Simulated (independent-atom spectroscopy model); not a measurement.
Calculated thin-foil intensities (RBEB ionisation, xraylib yields and rates) for an ideal detector. Only a fixed set of main lines is modelled (Kα, Kβ; from Sc Lℓ, Lη, Lα, Lβ1-4,6,15, Lγ1-3; from Gd Mα and Mβ, which are rough), and Siegbahn partners within 80 eV are merged at their weighted mean. Lines under 0.5 % are left out. Conditions: 60 keV beam, spectrum up to 20 keV.

Task: Every element of the compound shows at least one peak. Which elements are present, and in what ratio?

| energy (keV) | relative intensity |
| --- | --- |
| 1.037 | 2.5 |
| 1.068 | 0.96 |
| 1.120 | 4.7 |
| 1.155 | 1.8 |
| 1.188 | 51.4 |
| 1.219 | 21.7 |
| 1.282 | 100.0 |
| 1.291 | 2.8 |
| 1.317 | 42.2 |
| 1.384 | 5.9 |
| 2.767 | 1.8 |
| 2.957 | 0.53 |
| 3.133 | 46.9 |
| 3.317 | 18.0 |
| 3.389 | 4.5 |
| 3.528 | 4.7 |
| 3.718 | 1.9 |
| 3.951 | 0.84 |
| 9.876 | 30.3 |
| 10.532 | 56.5 |
| 10.980 | 4.3 |
| 11.724 | 8.3 |

In this model the signal per atom, relative to the largest, is 1.00 for the peak at 1.188, 0.973 for the peak at 1.282, 0.913 for the peak at 3.133.

Result: CdGeAs₂. Assignments: 1.037 Ge Lℓ, 1.068 Ge Lη, 1.120 As Lℓ, 1.155 As Lη, 1.188 Ge Lα1,2, 1.219 Ge Lβ1, 1.282 As Lα1,2, 1.291 Ge Lβ3,4, 1.317 As Lβ1, 1.384 As Lβ3,4, 2.767 Cd Lℓ, 2.957 Cd Lη, 3.133 Cd Lα1,2, 3.317 Cd Lβ1, 3.389 Cd Lβ3,4, 3.528 Cd Lβ2,15, 3.718 Cd Lγ1, 3.951 Cd Lγ2,3, 9.876 Ge Kα1,2, 10.532 As Kα1,2, 10.980 Ge Kβ1,3, 11.724 As Kβ1,3. Intensity over signal per atom gives Ge 51.4/1.00 ≈ 51, As 100.0/0.973 ≈ 100, Cd 46.9/0.913 ≈ 51, in the ratio 1 : 2 : 1.
